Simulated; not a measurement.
HgO in space group P3_221 (No. 154; Hg on 3a, O on 3b) under volume change, PBE (plane waves, PAW), shape and atoms relaxed at each volume.

```csv
V (Å³/atom),E − E(relaxed) (meV/atom),P (GPa),gap on the k-mesh (eV)
17.183,9.7,2.14,1.44
17.749,3.9,1.21,1.52
18.316,0.9,0.50,1.58
18.882,0.0,0.00,1.62
19.448,0.7,-0.38,1.67
20.015,2.6,-0.67,1.71
20.581,5.3,-0.88,1.75
```

What does a third-order Birch–Murnaghan fit give for V₀, B₀ and B′?

V₀ = 18.87 Å³/atom, B₀ = 15.1 GPa, B′ = 9.0.

How does the gap respond to pressure near equilibrium?

dE_g/d ln V ≈ 1.6 eV, so dE_g/dP = −(dE_g/d ln V)/B₀ ≈ -110 meV/GPa (for the gap sampled on this mesh).

The workflow started from a Materials Project entry (that database holds measured and hypothetical structures alike); the Crystallography Open Database copy checked does not list it. COD files the formula under space group No. 44, 62, so this cell is another polymorph or a model. Whether it is the stable phase at ambient conditions was not checked. The cell was relaxed with PBE under the symmetry of its start; whether a distortion lowers the energy is not shown. A crystal of weakly bound chains computed without a dispersion correction: the cell and the soft elastic constants depend strongly on that. Spin–orbit coupling is left out wherever it is not named.

Potentials: the later of the program's two PAW sets.
